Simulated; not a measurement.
BPO₄ in space group I-4 (No. 82; P on 2a, B on 2c, O on 8g), PBE (plane waves, PAW). The conduction-band minimum lies at Γ, with 1 equivalent valley. Second derivatives d²E/dk² of the lowest band at one valley (eV·Å²), along Cartesian directions:

```csv
direction,d²E/dk²
[100],13.19
[010],13.19
[001],13.23
[110],13.19
[101],13.21
[011],13.21
```

**Question.** Find the principal effective masses, the density-of-states mass and the conductivity mass.

**Answer.** Off-diagonal terms follow from H_xy = H[110] − (H_xx + H_yy)/2, and m*/mₑ = 7.620 eV·Å² over each eigenvalue: 0.58, 0.58, 0.58. One valley's DOS mass (m₁m₂m₃)^(1/3) = 0.58, conductivity mass 3/(Σ 1/mᵢ) = 0.58 mₑ.

**Question.** What effective density of states Nc follows at 300 K for parabolic valleys?

**Answer.** Nc = 2.509e19 × 1 × (0.58)^(3/2) ≈ 1.1e19 cm⁻³.

The workflow started from an entry of the Crystallography Open Database (COD), which files this formula under 2 space groups. Whether it is the stable phase at ambient conditions was not checked. Symmetry was held in the PBE relaxation; whether a distortion lowers the energy is not shown.

Potentials: the later of the program's two PAW sets.

Edges and masses are those of Kohn–Sham bands, whose gap is no quasiparticle gap.
